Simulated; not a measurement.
NaH:
```xyz
2
Lattice="0.0000 2.4019 2.4019 2.4019 0.0000 2.4019 2.4019 2.4019 0.0000" Properties=species:S:1:pos:R:3 pbc="T T T"
Na     0.0000     0.0000     0.0000
H      2.4019     2.4019     2.4019
```

Relaxed with HSE06. Special points in fractions of this cell's reciprocal vectors: Γ (0.000, 0.000, 0.000); X (0.500, 0.000, 0.500); U (0.625, 0.250, 0.625); K (0.375, 0.375, 0.750); L (0.500, 0.500, 0.500); W (0.500, 0.250, 0.750).

Question: List the band energies nearest the valence-band maximum at these points for plane-wave PAW HSE06.

Answer: In eV from the valence-band maximum; about four levels below and three above (degenerate sets whole), none deeper than 8.9 eV; … stands for higher levels left out; points with the same levels are listed once.

| k | below | above |
|---|---|---|
| Γ | -4.00 | 12.15 … |
| X | -0.19 | 5.70 11.30 … |
| U | -0.13 | 6.44 7.57 12.71 |
| L | -0.96 | 4.84 12.28 … |
| W | 0.00 | 7.18 7.18 9.78 |

Space group Fm-3m (rock salt). The HSE06 relaxation kept the symmetry of its start. The hybrid was solved on a coarse mesh, the path and, where they were found, the r²SCAN edge points; its band edges are the extreme levels among these.

Potentials: the later of the program's two PAW sets.
